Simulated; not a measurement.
VCrB4: which magnetic state is lowest?

These are results of an electronic-structure code, DFT r2SCAN, scalar-relativistic, plane waves, PAW, not measurements.

```
V Cr B
1.0
     2.99670    0.00000    0.00000
    -1.49835    2.59522    0.00000
     0.00000    0.00000    5.93490
V Cr B
1 1 4
Cartesian
  0.0000 0.0000 2.9675
  0.0000 0.0000 0.0000
  0.0000 1.7301 4.4699
  0.0000 1.7301 1.4650
  1.4984 0.8651 4.4699
  1.4984 0.8651 1.4650
```

```json
{"plane-wave cutoff": "500 eV", "Γ-centred k-mesh": "12×12×6", "occupation rule": "Gaussian smearing, 0.1 eV", "list of starting moments (μB, in atom order)": "0 3 0 0 0 0", "check for lower electronic states after the SCF": "off"}
```

All runs keep this geometry, which isn't relaxed for the lowest state (largest force there 0.118 eV/Å, pressure 3.2 GPa) and needn't be a stable compound; relaxing each order can shift differences of a few meV. r2SCAN tends to overstate moments in metals. Site moments are spin moments in atom-centred spheres that scale with the neighbour distance. The states are those that the runs reached from these starts; a lower one can exist. No antiferromagnetic start is among these.

Task: Starts tried: no spin; ferromagnetic. Which state comes out lowest, and what are the moments?

Result: Of the states reached here, with no antiferromagnetic start among them, the lowest is ferromagnetic, reached from the start “ferromagnetic”, with site moments (μB) V -0.06, Cr +2.06.

| start | ends | energy above lowest (meV/atom) | site moments (μB) | gap on mesh (eV) | P (GPa) |
| --- | --- | --- | --- | --- | --- |
| no spin | non-magnetic | 53.5 | none over 0.05 | metal | -5.0 |
| ferromagnetic | ferromagnetic | 0.00 | V -0.06, Cr +2.06 | metal | 3.2 |

Cost: 2 runs of about 0.52 core-minutes in all, on Intel Xeon 6975P-C (Granite Rapids) (shared hosts).